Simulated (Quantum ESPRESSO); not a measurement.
Field gradients of LiBH$_{4}$ from a PBE PAW density (pw.x of a modified build of Quantum ESPRESSO, JTH datasets) with the all-electron reconstruction of Petrilli and co-workers, 30 Ha, k-mesh 6×6×3 through Γ:

```yaml
crystal:
  lattice:
    - [4.22379, 0.00000, 0.00000]
    - [-2.11190, 3.65791, 0.00000]
    - [0.00000, 0.00000, 7.34592]
  atoms:
    - { symbol: Li, position: [0.33333, 0.66667, 0.11272] }
    - { symbol: Li, position: [0.66667, 0.33333, 0.61272] }
    - { symbol: B, position: [0.33333, 0.66667, 0.53588] }
    - { symbol: B, position: [0.66667, 0.33333, 0.03588] }
    - { symbol: H, position: [0.33333, 0.66667, 0.37004] }
    - { symbol: H, position: [0.66667, 0.33333, 0.87004] }
    - { symbol: H, position: [0.17586, 0.35173, 0.59211] }
    - { symbol: H, position: [0.82414, 0.17586, 0.09211] }
    - { symbol: H, position: [0.64827, 0.82414, 0.59211] }
    - { symbol: H, position: [0.82414, 0.64827, 0.09211] }
    - { symbol: H, position: [0.17586, 0.82414, 0.59211] }
    - { symbol: H, position: [0.35173, 0.17586, 0.09211] }
```
The cell was made here from a computed Materials Project entry: strained by -1 % along the unique axis and by +0.5 % across it, atoms relaxed (PBE without dispersion, pw.x of Quantum ESPRESSO, symmetry kept). The parent is LiBH4 in P6₃mc; whether this form has been observed was not checked. Stability against distortions was not tested.

Vzz is the sum of three terms, each taken along its main axis: the smooth valence density, the ions (nucleus and frozen core) with the augmentation charges of all other spheres, and the all-electron minus smooth density in the atom's own sphere. The split hangs on the datasets.  Cores are frozen. Against all-electron runs on small test molecules, this scheme's |Vzz| missed by −3 to +1 % on H.

| site | smooth valence density | ions and other spheres | own sphere | Vzz (a.u.) |
|---|---|---|---|---|
| H1 (atoms 5, 6) | -0.403 | 0.625 | (withheld) | (withheld) |
| H2 (atoms 7, 8, 9, 10, 11, 12) | -0.318 | 0.493 | (withheld) | (withheld) |

Problem. Some entries are withheld; supply them.

Solution. 
- H1 (atoms 5, 6), own sphere: 0.000
- H1 (atoms 5, 6), Vzz (a.u.): 0.221
- H2 (atoms 7, 8, 9, 10, 11, 12), own sphere: -0.001
- H2 (atoms 7, 8, 9, 10, 11, 12), Vzz (a.u.): 0.174
